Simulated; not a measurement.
Polymorphs of AlPt, each relaxed with r²SCAN (plane waves, PAW):

A: CsCl type (Pm-3m)
a = 3.066 Å, b = 3.066 Å, c = 3.066 Å, α = 90.00°, β = 90.00°, γ = 90.00°

| atom | site | symmetry | x | y | z |
|---|---|---|---|---|---|
| Al | 1a | m-3m | 0.0000 | 0.0000 | 0.0000 |
| Pt | 1b | m-3m | 0.5000 | 0.5000 | 0.5000 |

B: rock salt (Fm-3m)
a = b = c = 5.096 Å, α = β = γ = 90.00°

```csv
atom,site,symmetry,x,y,z
Pt,4a,m-3m,0.0000,0.0000,0.0000
Al,4b,m-3m,0.5000,0.5000,0.5000
```

C: P2_13
a = b = c = 4.878 Å, α = β = γ = 90.00°

```csv
atom,site,symmetry,x,y,z
Al,4a,.3.,0.8441,0.8441,0.8441
Pt,4a,.3.,0.1549,0.1549,0.1549
```

Question: Rank these by energy per atom at 0 K (lowest first), as r²SCAN gives it.

Answer: C (+0 meV/atom), A (+124 meV/atom), B (+495 meV/atom)

Typed or built starts, not in the databases checked: B. Standing as an ambient phase not checked: A; C. All cells were relaxed under the symmetry of their starts (and spin orders); stability against distortions was not tested throughout. Rows with no word on spin ran without spin polarisation. Spin–orbit coupling is left out wherever it is not named.

Energies hold the estimated change up to a 700 eV cutoff; steps of a few meV lie near the error of the meshes.

Potentials: the later of the program's two PAW sets.
